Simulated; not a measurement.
Property card for GaP

GaP:
```cif
data_GaP
_chemical_formula_sum 'Ga1 P1'
_space_group_name_H-M_alt 'P 1'
_space_group_IT_number 1
_cell_length_a 3.16224
_cell_length_b 3.16224
_cell_length_c 3.16224
_cell_angle_alpha 90.000
_cell_angle_beta 90.000
_cell_angle_gamma 90.000
loop_
_space_group_symop_operation_xyz
  'x, y, z'
loop_
_atom_site_label
_atom_site_type_symbol
_atom_site_fract_x
_atom_site_fract_y
_atom_site_fract_z
_atom_site_occupancy
Ga1 Ga 0.00000 0.00000 0.00000 1
P1 P 0.50000 0.50000 0.50000 1
```

Space group Pm-3m (No. 221), CsCl type; conventional cell a = b = c = 3.1622 Å, α = β = γ = 90.00°.

Method: DFT-PBEsol with PAW potentials. Geometry: relaxed at this level of theory. Other levels are named where they apply.

### Cell and energy

- Volume per atom = 15.81 Å³
- Density = 5.29 g/cm³
- Formation energy from the elements (no fitted shifts) = 0.26 eV/atom

### Electronic structure

- Electronic character = metallic (no gap)
- Density of states at the Fermi level = 0.49 states/eV per atom (mean over ±0.08 eV)
- Gap with spin–orbit coupling = none (metallic)

### Mechanics

* **Bulk modulus (Birch–Murnaghan fit)**: 84.9 GPa
* **Pressure derivative B′**: 4.8
* **Elastic constants (relaxed ions, GPa)**: C11 = 77.5, C12 = 87.0, C44 = 12.3
* **Mechanical stability**: unstable (C has a negative eigenvalue)

### Phonons

* **Highest zone-centre frequency**: 15.0 meV
* **Zone-centre stability**: no imaginary mode at Γ

A made-up cell: these elements were put on the sites of a structure type; neither database checked (COD, Materials Project) lists it. It is not the phase usual at ambient conditions (space group No. 216). Symmetry was held in the PBEsol relaxation. As this level gives no gap, shear constants depend on the k-mesh and smearing (Fermi–Dirac, 0.1 eV here). As this level gives no gap, phonon frequencies hold no LO–TO term and depend on the k-mesh and smearing (Fermi–Dirac, 0.1 eV here). The references are the lowest solids computed at this level, not always the standard phases. Scalar-relativistic: spin–orbit coupling is off unless named, which matters more the heavier the elements.

Potentials: the earlier of the program's two PAW sets. The files were generated under PBE; for other functionals the program regenerates the frozen cores, and for LDA and PBEsol the local potential too.
